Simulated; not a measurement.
ScSi (Cmcm), relaxed and computed with several functionals (plane waves, PAW).

```csv
functional,a (Å),c (Å),V (Å³/atom),ΔH_f (eV/atom),B₀ by P(V) fit (GPa),"highest Γ mode, no LO–TO term (cm⁻¹)"
r²SCAN,?,?,?,?,?,?
LDA,3.913,3.607,17.17,-0.93,114,404
PBEsol,3.951,3.636,17.64,-0.91,108,399
```

Q: Complete the blanks.

A: 
- r²SCAN, a (Å): 3.994
- r²SCAN, c (Å): 3.661
- r²SCAN, V (Å³/atom): 18.08
- r²SCAN, ΔH_f (eV/atom): -0.89
- r²SCAN, B₀ by P(V) fit (GPa): 107
- r²SCAN, highest Γ mode, no LO–TO term (cm⁻¹): 394

Standing as an ambient phase not checked: ScSi, Cmcm (Sc on 4c, Si on 4c). All cells were relaxed under the symmetry of their starts (and spin orders); stability against distortions was not tested throughout. Rows with no word on spin ran without spin polarisation.

Potentials: the later of the program's two PAW sets.

The program is a plane-wave DFT code.

Formation energies count from the lowest solids of the elements computed at the same level, not from gases.
